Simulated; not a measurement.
Input, command and steps of a relaxation.

```yaml
crystal:
  lattice:
    - [5.8613204221, 0.0, 0.0]
    - [0.0, 3.8788149852, 0.0]
    - [0.0, 0.0, 5.9844574058]
  atoms:
    - { symbol: Ba, position: [0.75, 0.0, 0.687] }
    - { symbol: Ba, position: [0.25, 0.0, 0.313] }
    - { symbol: Zn, position: [0.75, 0.5, 0.188] }
    - { symbol: Zn, position: [0.25, 0.5, 0.812] }
basis:
  ecutwfc: 420
kpoints:
  mp_grid: { grid: [4, 4, 4] }
hamiltonian:
  xc: pbe
scf:
  occupations: { method: gaussian, width: 0.1 }
  lower_state_search: "off"
output:
  forces: true
  stress: true
  eigenvalues: true
relax:
  adjacent_minimum: "off"
  f_tol: 0.04
  max_steps: 70
  cell: { stress_tol: 0.4 }
```

```bash
dft run input.yaml --threads 1 --pin off --max-ram 2560MiB --backend cpu --events-out ev --progress --plain --runs-dir out
```

Computed with DFT PBE, scalar-relativistic, plane waves, PAW.

Of 6 frames 5 are shown, positions in Å and forces in eV/Å; the SCF threshold varies from step to step. Steps run on the plane waves of an earlier cell, with a Pulay correction in the pressure. The basis is chosen afresh for the last frame, the zero of the energies, and at times for earlier ones too; energy and pressure step there, also at an unchanged geometry.

```xyz
4
Lattice="5.8613 0.0000 0.0000 0.0000 3.8788 0.0000 0.0000 0.0000 5.9845" Properties=species:S:1:pos:R:3:forces:R:3 pbc="T T T" step=1 free_energy_over_end_meV_per_atom=73.71 pressure_GPa=-0.40
Ba    4.3960    0.0000    4.1113    0.0000    0.0000    0.7052
Ba    1.4653    0.0000    1.8731    0.0000    0.0000   -0.7052
Zn    4.3960    1.9394    1.1251    0.0000    0.0000    0.0576
Zn    1.4653    1.9394    4.8594    0.0000    0.0000   -0.0576
4
Lattice="5.8146 0.0000 0.0000 0.0000 3.9129 0.0000 0.0000 0.0000 5.9034" Properties=species:S:1:pos:R:3:forces:R:3 pbc="T T T" step=2 free_energy_over_end_meV_per_atom=18.66 pressure_GPa=0.11
Ba    4.3610    0.0000    4.2493    0.0000    0.0000    0.2663
Ba    1.4537    0.0000    1.6541    0.0000    0.0000   -0.2663
Zn    4.3610    1.9565    1.1975    0.0000    0.0000    0.0989
Zn    1.4537    1.9565    4.7059    0.0000    0.0000   -0.0989
4
Lattice="5.7780 0.0000 0.0000 0.0000 3.9800 0.0000 0.0000 0.0000 5.8538" Properties=species:S:1:pos:R:3:forces:R:3 pbc="T T T" step=3 free_energy_over_end_meV_per_atom=4.49 pressure_GPa=0.33
Ba    4.3335    0.0000    4.3598    0.0000    0.0000   -0.0611
Ba    1.4445    0.0000    1.4940    0.0000    0.0000    0.0611
Zn    4.3335    1.9900    1.2932    0.0000    0.0000    0.1073
Zn    1.4445    1.9900    4.5607    0.0000    0.0000   -0.1073
4
Lattice="5.8227 0.0000 0.0000 0.0000 4.0185 0.0000 0.0000 0.0000 5.8059" Properties=species:S:1:pos:R:3:forces:R:3 pbc="T T T" step=4 free_energy_over_end_meV_per_atom=0.46 pressure_GPa=0.08
Ba    4.3670    0.0000    4.3423    0.0000    0.0000    0.0023
Ba    1.4557    0.0000    1.4635    0.0000    0.0000   -0.0023
Zn    4.3670    2.0092    1.4125    0.0000    0.0000    0.0188
Zn    1.4557    2.0092    4.3934    0.0000    0.0000   -0.0188
4
Lattice="5.8390 0.0000 0.0000 0.0000 4.0060 0.0000 0.0000 0.0000 5.8321" Properties=species:S:1:pos:R:3:forces:R:3 pbc="T T T" step=6 free_energy_over_end_meV_per_atom=0.00 pressure_GPa=0.01
Ba    4.3792    0.0000    4.3690    0.0000    0.0000    0.0045
Ba    1.4597    0.0000    1.4630    0.0000    0.0000   -0.0045
Zn    4.3792    2.0030    1.4463    0.0000    0.0000    0.0047
Zn    1.4597    2.0030    4.3858    0.0000    0.0000   -0.0047
```

The start puts this composition into another compound's structure type, which needn't suit it. At the end the space group is P4/mmm (tolerance 0.05 Å).

The run took 46 s on 1 thread of Arm Neoverse V1, with other jobs on the host, peak memory 0.42 GiB.

The k mesh is coarse.